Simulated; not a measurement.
## Ti₂SeS: competing structures

These are results of an electronic-structure code, DFT PBE, scalar-relativistic, plane waves, PAW, not measurements. All cells share a 420 eV cutoff and Γ-centred k meshes spaced at most about 0.3 Å⁻¹ (about 0.25 or finer for metals, 2π included). Spin is collinear in cells that carry moments; the others ran without spin or lost their moments.

Formation energies are uncorrected and refer to the elements' standard structures at the same level.

Temperature and zero-point effects are left out. Only the structures computed here compete, so a lower one can exist. The reference forms of S and Se are held partly by dispersion forces, which this level lacks. Another magnetic order may lie lower.

Invented guesses were relaxed alike, and ends that match in structure, energy and magnetic state were merged. ΔE counts from the first row. Coordination counts S or Se atoms around Ti (for each partner element, those within 1.25 times its shortest distance or 1.15 times the sum of covalent radii, where it is the nearest in units of that sum or under 1.3; a plus sign parts groups by distance over the sum of covalent radii). The ends were matched against large subsets of the Crystallography Open Database and the Materials Project, so a missing match doesn't prove that a structure is unreported.

```
#           reached from  type and space group  atoms  Å³/atom  coordination  ΔE (meV/atom)  gap on mesh (eV)           moments  in databases
1  Er2AlCu type (P4/mmm)      P4/mmm (No. 123)      4     15.3          Ti 8              0              0.00              none      no match
2            random cell      P4/mmm (No. 123)      4     17.5        Ti 2+4             87              0.00              none      no match
3    In2AsP type (P-4m2)       P-4m2 (No. 115)      4     22.3          Ti 4            158              0.00  parallel, 0.7 μB      no match
4   NaLi2N type (P6/mmm)      P6/mmm (No. 191)      4     23.1          Ti 3           1539              0.00              none      no match
```

The lowest: Space group P4/mmm (No. 123), tetragonal, a = 3.128 Å, c = 6.271 Å. Ti has 4 S at 2.67 Å, 4 Se at 2.76 Å and 6 Ti at 2.99–3.29 Å; Se has 8 Ti at 2.76 Å, 4 Se at 3.13 Å and 2 S at 3.14 Å; S has 8 Ti at 2.67 Å, 4 S at 3.13 Å and 2 Se at 3.14 Å. Its energy over the elements is −0.96 eV/atom. It lies below the elements, which doesn't yet make it stable against other compounds or structures. An observed structure of this formula, if there is one, may be missing.

```
CELL_PARAMETERS angstrom
3.12777 0.00000 0.00000
0.00000 3.12777 0.00000
0.00000 0.00000 6.27091
ATOMIC_POSITIONS crystal
Ti 0.00000 0.00000 0.73801
Ti 0.00000 0.00000 0.26199
Se 0.50000 0.50000 0.00000
S 0.50000 0.50000 0.50000
```

The second: Space group P4/mmm (No. 123), tetragonal, a = 4.626 Å, c = 3.280 Å. Ti has 2 S at 2.31 Å and 4 Se at 2.84 Å; around Se lie 8 Ti at 2.84 Å; around S lie 4 Ti at 2.31 Å. Counting S or Se atoms around Ti, the first has Ti 8 and the second has Ti 2+4. Cells relaxed within their symmetry can be saddle points.

```xyz
4
Lattice="4.6259 0.0000 0.0000 0.0000 4.6259 0.0000 0.0000 0.0000 3.2801" Properties=species:S:1:pos:R:3 pbc="T T T"
Ti    2.3130    0.0000    1.6401
Ti    0.0000    2.3130    1.6401
Se    2.3130    2.3130    0.0000
S     0.0000    0.0000    1.6401
```

Some structure types and database cells were kept out of the candidates from the start, so a known form may be missing.
